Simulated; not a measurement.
Simulated powder pattern, Cu Kα, λ = 1.54184 Å (kinematic, ideal powder, no thermal factors, no anomalous dispersion; the 30 strongest lines at most, above 1 %, up to 2θ = 90°):

```csv
2θ (°),d (Å),I/Imax (%)
38.56,2.335,24
40.73,2.215,28
43.83,2.066,100
57.34,1.607,15
69.76,1.348,16
76.30,1.248,19
82.65,1.167,2.6
84.05,1.152,20
86.14,1.129,14
88.22,1.108,3.0
```

The pattern belongs to a structure relaxed with plane-wave PAW PBEsol.

Question: Which compound is it?
(A) SiBCN, R3m (B on 3a, N on 3a, Si on 3a, C on 3a)
(B) Si2Mo, Fddd (Si on 16f, Mo on 8a)
(C) Si, hcp (Mg type)
(D) Ta2SiB2, P-6m2 (Ta on 2h, Si on 1a, B on 1b, B on 1f)

Answer: C, Si, hcp (Mg type)

Question: Give the lattice parameters.

Answer: a = 2.696 Å, c = 4.430 Å.

Space group P6_3/mmc (hcp (Mg type)). The start of the workflow was typed in or built on a structure type; the Crystallography Open Database copy checked does not list it. It is not the phase usual at ambient conditions (space group No. 227). The cell was relaxed with PBEsol under the symmetry of its start; whether a distortion lowers the energy is not shown.

Potentials: the earlier of the program's two PAW sets. The files were generated under PBE; for other functionals the program regenerates the frozen cores, and for LDA and PBEsol the local potential too.
